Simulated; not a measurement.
LaWN3:
```cif
data_La6N18W6
_chemical_formula_sum 'La6 W6 N18'
_space_group_name_H-M_alt 'R3c :H'
_space_group_IT_number 161
_space_group_name_Hall 'R 3 -2"c'
_cell_length_a 5.64759
_cell_length_b 5.64759
_cell_length_c 13.72997
_cell_angle_alpha 90.000
_cell_angle_beta 90.000
_cell_angle_gamma 120.000
loop_
_atom_site_label
_atom_site_type_symbol
_atom_site_symmetry_multiplicity
_atom_site_Wyckoff_symbol
_atom_site_fract_x
_atom_site_fract_y
_atom_site_fract_z
_atom_site_occupancy
La1 La 6 a 0.00000 0.00000 0.03680 1
W1 W 6 a 0.00000 0.00000 0.28547 1
N1 N 18 b 0.00264 0.55275 0.05314 1
```
(The calculation used a cell of 10 atoms; values per cell refer to that cell.)

Relaxed at zero pressure with plane-wave PAW PBEsol.

Problem. The volume is lowered by 6 % and shape and atoms relax at that volume. What pressure results, and how do the axes share the change?

Solution. 15.1 GPa; a -1.7 %, b -1.7 %, c -2.6 %; the energy rises by 33 meV/atom.

Problem. Give the new structure.

Solution. 
Space group R3c, hexagonal axes (No. 161); a = b = 5.5493 Å, c = 13.3676 Å, α = β = 90.00°, γ = 120.00°

```json
[
 {"atom": "La", "site": "6a", "symmetry": "3.", "x": "0.0000", "y": "0.0000", "z": "0.0397"},
 {"atom": "W", "site": "6a", "symmetry": "3.", "x": "0.0000", "y": "0.0000", "z": "0.2871"},
 {"atom": "N", "site": "18b", "symmetry": "1", "x": "0.0047", "y": "0.5558", "z": "0.0516"}
]
```

The phase is kept; no other phase was compared at this pressure.

The first step of the workflow began from a Materials Project structure, measured or hypothetical; the Crystallography Open Database copy checked does not list it. Whether it is the stable phase at ambient conditions was not checked. Symmetry was held in the PBEsol relaxation; phonons on a q-mesh show no instability. No spin polarisation was allowed. Scalar-relativistic: spin–orbit coupling is off unless named, which matters more the heavier the elements.

Potentials: the later of the program's two PAW sets.
